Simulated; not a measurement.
WO:
```
CELL_PARAMETERS angstrom
      4.10030     0.00000     0.00000
      0.00000     4.10030     0.00000
      0.00000     0.00000     4.10030
ATOMIC_POSITIONS crystal
  W  0.00000 0.50000 0.50000
  W  0.50000 0.00000 0.50000
  W  0.50000 0.50000 0.00000
  O  0.50000 0.00000 0.00000
  O  0.00000 0.50000 0.00000
  O  0.00000 0.00000 0.50000
```

Relaxed with PBEsol. Special points in fractions of this cell's reciprocal vectors: Γ (0.000, 0.000, 0.000); X (0.000, 0.500, 0.000); M (0.500, 0.500, 0.000); R (0.500, 0.500, 0.500).

List the band energies nearest the Fermi level at these points for PBEsol with spin–orbit coupling in a plane-wave PAW code.

In eV from the Fermi level; about four levels below and three above (degenerate sets whole), none deeper than 8.9 eV; points with the same levels are listed once.

```
k                                below                          above
-  -----------------------------------  -----------------------------
Γ  -0.84 -0.84 -0.84 -0.84 -0.46 -0.46            0.97 0.97 0.97 0.97
X              -0.64 -0.64 -0.40 -0.40            1.26 1.26 1.29 1.29
M              -2.95 -2.95 -2.57 -2.57            0.05 0.05 0.18 0.18
R              -3.43 -3.43 -0.69 -0.69  1.43 1.43 1.69 1.69 1.69 1.69
```

Space group Pm-3m. The start of the workflow was typed in or built on a structure type; neither database checked (COD, Materials Project) lists it. Its standing as an ambient phase is unchecked. The cell was relaxed with PBEsol under the symmetry of its start; its stability against distortions is not shown here. The workflow began spin-polarised and lost its moments. No Hubbard U is applied.

Potentials: the earlier of the program's two PAW sets. The files were generated under PBE; for other functionals the program regenerates the frozen cores, and for LDA and PBEsol the local potential too.
